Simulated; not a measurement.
LaSe (rock salt)

```
LaSe
1.0
    0.00000     3.05352     3.05352
    3.05352     0.00000     3.05352
    3.05352     3.05352     0.00000
La Se
1 1
Direct
  0.00000   0.00000   0.00000
  0.50000   0.50000   0.50000
```

The volume is varied about the relaxed value V₀ at fixed cell shape. Symmetry pins the atoms to their sites.

These are r2SCAN (plane waves to 500 eV, PAW, scalar-relativistic) values and carry that method's errors. k mesh 13×13×13 (Γ-centred), Fermi-Dirac smearing 0.05 eV. E stands for the smeared free energy. LaSe is run without spin polarisation. LaSe was relaxed with its symmetry unable to fall. ΔE is measured from the relaxed starting cell. The last digit holds for this mesh only.

| V (Å³/atom) | ΔE (meV/atom) |
|---|---|
| 23.916 | 226.3 |
| 25.054 | 117.1 |
| 26.193 | 48.0 |
| 27.332 | 11.1 |
| 28.471 | 0.0 |
| 29.610 | 9.6 |
| 30.749 | 35.8 |
| 31.887 | 75.2 |
| 33.026 | 125.3 |

What is the fitted pressure derivative B₀′?

4.5.

What bulk modulus B₀ follows from a third-order Birch-Murnaghan fit?

72.3 GPa. Check by three points about V = 28.471 Å³/atom, step 2.278: d²E/dV² ≈ (48 − 2·0 + 36) meV / 2.278² = 0.0162 eV/Å⁶, and V·d²E/dV² × 160.2 = 73.9 GPa.

(Under strain, the slope of the energy per volume gives the stress and its curvature an elastic modulus.)
